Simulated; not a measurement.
**Y2S and its competing phases**

These are results of an electronic-structure code, DFT PBE, scalar-relativistic, plane waves, PAW, not measurements. Settings: cutoff 420 eV, Γ-centred meshes spaced at most about 0.3 Å⁻¹, and about 0.25 Å⁻¹ or finer for metals (2π included), Gaussian smearing. No spin polarisation.

The zero of energy is the elements' standard structures at the same level; no fitted shifts are applied.

Temperature and zero-point effects are left out. The reference form of S is held partly by dispersion forces, which this level lacks.

The competitors are the elements and 3 reference phases of this chemical system (from databases or known types: Y2S3, Y5S7, YS), relaxed at the same level; other known phases may be missing.

The candidate was reached from: ordered vacancies on the anion sites of caesium chloride.

```cif
data_structure
_symmetry_space_group_name_H-M 'P4/mmm'
_symmetry_Int_Tables_number 123
_cell_length_a 4.5935
_cell_length_b 4.5935
_cell_length_c 3.5003
_cell_angle_alpha 90.000
_cell_angle_beta 90.000
_cell_angle_gamma 90.000
_cell_volume 73.86
loop_
_atom_site_label
_atom_site_type_symbol
_atom_site_symmetry_multiplicity
_atom_site_Wyckoff_symbol
_atom_site_fract_x
_atom_site_fract_y
_atom_site_fract_z
_atom_site_occupancy
Y1 Y 2 f 0.00000 0.50000 0.00000 1
S1 S 1 d 0.50000 0.50000 0.50000 1
```

Task: Is it stable, and against what?

Result: Not stable. Its formation energy is -0.900 eV/atom. The lowest competing mixture at this composition is this:

| phase | space group | source | share of atoms | ΔE_f (eV/atom) |
| --- | --- | --- | --- | --- |
| Y | - | element | 0.3333 | 0.000 |
| YS | Fm-3m (No. 225) | textbook type | 0.6667 | -2.031 |

The mixture lies at -1.354 eV/atom, and the candidate lies 0.45 eV/atom above it. The candidate matches no cell in the subsets of the Crystallography Open Database and the Materials Project at hand. A phase this far over the hull is unlikely to be made.
